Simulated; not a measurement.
BN (zinc blende, F-43m) at seven volumes, the unnamed program at the LDA level (PAW), scaled uniformly. One row is withheld.

```csv
V (Å³/atom),P (GPa)
5.218,44.93
5.390,?
5.563,12.92
5.735,0.00
5.907,-11.25
6.079,-21.03
6.251,-29.54
```

Question: Fit the shown pressures and predict the withheld one.

Answer: P = (3/2)B₀(x^(7/2) − x^(5/2))[1 + (3/4)(B′ − 4)(x − 1)] with x = (V₀/V)^(2/3). Least squares on the six rows gives V₀ = 5.735 Å³/atom, B₀ = 401 GPa, B′ = 3.62. At V = 5.390, x = 1.0422 and P = 27.83 GPa. The run itself gave 27.80 GPa.

The LDA relaxation kept the symmetry of its start; phonons on a q-mesh show no instability.

Potentials: the earlier of the program's two PAW sets. The files were generated under PBE; for other functionals the program regenerates the frozen cores, and for LDA and PBEsol the local potential too.
